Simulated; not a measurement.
TiZnO3:
```xyz
10
Lattice="2.5303 1.4609 4.6078 -2.5303 1.4609 4.6078 0.0000 -2.9217 4.6078" Properties=species:S:1:pos:R:3 pbc="T T T"
Ti     0.0000     0.0000    11.8054
Ti     0.0000     0.0000     2.0180
Zn     0.0000     0.0000     8.8380
Zn     0.0000     0.0000     4.9854
O     -0.8526    -1.6230     8.0059
O      0.8526     1.6230     5.8174
O     -0.9793     1.5499     8.0059
O      0.9793    -1.5499     5.8174
O      1.8319     0.0732     8.0059
O     -1.8319    -0.0732     5.8174
```

Relaxed with PBEsol. Special points in fractions of this cell's reciprocal vectors: Γ (0.000, 0.000, 0.000); T (0.500, 0.500, 0.500); H2 (0.766, 0.234, 0.500); H0 (0.500, -0.234, 0.234); L (0.500, 0.000, 0.000); S0 (0.367, -0.367, 0.000); S2 (0.633, 0.000, 0.367); F (0.500, 0.000, 0.500).

Problem. List the band energies nearest the valence-band maximum at these points for the unnamed program at the PBEsol level (PAW).

Solution. In eV from the valence-band maximum; about four levels below and three above (degenerate sets whole), none deeper than 8.9 eV; points with the same levels are listed once.

```json
[
 {"k": "Γ", "below": "-0.51 -0.51 -0.21 -0.21", "above": "3.41 3.83 3.83"},
 {"k": "T", "below": "-0.51 -0.51 -0.28 -0.28", "above": "3.44 3.73 3.73"},
 {"k": "H2", "below": "-0.72 -0.67 -0.63 -0.29", "above": "3.25 3.37 3.55"},
 {"k": "L", "below": "-0.59 -0.52 -0.38 -0.25", "above": "3.11 3.29 3.61"},
 {"k": "S0", "below": "-0.75 -0.69 -0.40 -0.30", "above": "3.22 3.29 3.52"},
 {"k": "F", "below": "-1.06 -0.64 -0.47 -0.21", "above": "3.11 3.49 3.73"}
]
```

Space group R-3. The workflow started from a Materials Project entry (that database holds measured and hypothetical structures alike); the Crystallography Open Database copy checked does not list it. Its standing as an ambient phase is unchecked. The cell was relaxed with PBEsol under the symmetry of its start; whether a distortion lowers the energy is not shown. The run is not spin-polarised.

Potentials: the later of the program's two PAW sets.
